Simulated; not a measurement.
In the unnamed program at the PBE level (PAW), TiSi$_{2}$ in the orthorhombic phase (Cmcm; Ti on 4c, Si on 4c, Si on 4c) relaxes to a = 3.546 Å, b = 13.567 Å, c = 3.579 Å. Against the elements it lies at -0.56 eV/atom, with no fitted shifts.

Electronic character: metallic (no gap).

The bulk modulus is 126 GPa.

The PBE relaxation kept the symmetry of its start. No spin polarisation was allowed. The references are the lowest solids computed at this level, not always the standard phases.

Potentials: the earlier of the program's two PAW sets.
